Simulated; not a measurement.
TiPbO3:
```cif
data_O3PbTi
_chemical_formula_sum 'Ti1 Pb1 O3'
_space_group_name_H-M_alt 'P4mm'
_space_group_IT_number 99
_space_group_name_Hall 'P 4 -2'
_cell_length_a 3.85469
_cell_length_b 3.85469
_cell_length_c 4.05338
_cell_angle_alpha 90.000
_cell_angle_beta 90.000
_cell_angle_gamma 90.000
loop_
_atom_site_label
_atom_site_type_symbol
_atom_site_symmetry_multiplicity
_atom_site_Wyckoff_symbol
_atom_site_fract_x
_atom_site_fract_y
_atom_site_fract_z
_atom_site_occupancy
Ti1 Ti 1 b 0.50000 0.50000 0.45566 1
Pb1 Pb 1 a 0.00000 0.00000 0.98955 1
O1 O 1 b 0.50000 0.50000 0.89420 1
O2 O 2 c 0.00000 0.50000 0.38329 1
```

Relaxed at zero pressure with plane-wave PAW LDA.

**Question.** The volume is raised by 3 % and shape and atoms relax at that volume. What pressure results, and how do the axes share the change?

**Answer.** -1.8 GPa; a -0.3 %, b -0.3 %, c 3.6 %; the energy rises by 2 meV/atom.

**Question.** Give the new structure.

**Answer.** 
Space group P4mm (No. 99); a = 3.8440 Å, b = 3.8440 Å, c = 4.1982 Å, α = 90.00°, β = 90.00°, γ = 90.00°

| atom | site | symmetry | x | y | z |
|---|---|---|---|---|---|
| Ti | 1b | 4mm | 0.5000 | 0.5000 | 0.4638 |
| Pb | 1a | 4mm | 0.0000 | 0.0000 | 0.0042 |
| O | 1b | 4mm | 0.5000 | 0.5000 | 0.8825 |
| O | 2c | 2mm. | 0.0000 | 0.5000 | 0.3778 |

The phase is kept; no other phase was compared at this pressure.

Symmetry was held in the LDA relaxation; phonons on a q-mesh show no instability. No spin polarisation was allowed. Scalar-relativistic: spin–orbit coupling is off unless named, which matters more the heavier the elements.

Potentials: the later of the program's two PAW sets.
